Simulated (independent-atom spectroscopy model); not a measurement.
X-ray reflectivity of CaF₂ / SiC

Model calculation of the specular X-ray reflectivity by Parratt recursion with Névot-Croce roughness and Henke factors; no beam divergence or background; θ is the grazing angle of incidence, not 2θ. Photon energy 10000 eV; layers from the top.

```
layer  density (g/cm³)  thickness (nm)  roughness of its top (nm)
 CaF₂              3.1            13.5                       0.49
  SiC             3.21       substrate                       0.78
```

(θ (°), log₁₀ R): (0.100, -0.01), (0.150, -0.02), (0.200, -0.07), (0.250, -1.23), (0.300, -1.60), (0.350, -1.96), (0.400, -2.32), (0.450, -2.59), (0.500, -2.75), (0.550, -2.91), (0.600, -3.12), (0.650, -3.34), (0.700, -3.50), (0.750, -3.60), (0.800, -3.71), (0.850, -3.87), (0.900, -4.04), (0.950, -4.17), (1.000, -4.26), (1.050, -4.36), (1.100, -4.49), (1.150, -4.63), (1.200, -4.75), (1.250, -4.85), (1.300, -4.94), (1.350, -5.05), (1.400, -5.18), (1.450, -5.30), (1.500, -5.39), (1.550, -5.49), (1.600, -5.59), (1.650, -5.71), (1.700, -5.83), (1.750, -5.93), (1.800, -6.03), (1.850, -6.13), (1.900, -6.24), (1.950, -6.36), (2.000, -6.47), (2.050, -6.57), (2.100, -6.68), (2.150, -6.79), (2.200, -6.90), (2.250, -7.02), (2.300, -7.13), (2.350, -7.24), (2.400, -7.35), (2.450, -7.47), (2.500, -7.59), (2.550, -7.70), (2.600, -7.82), (2.650, -7.94), (2.700, -8.06), (2.750, -8.18), (2.800, -8.30), (2.850, -8.42), (2.900, -8.55), (2.950, -8.67), (3.000, -8.80), (3.050, -8.92)

The reflectivity stays below one half from 0.25° on. Away from its ends the grid shows no minima deeper than 0.02 in log₁₀ R, and log₁₀ R is -8.9 at 3.05°.
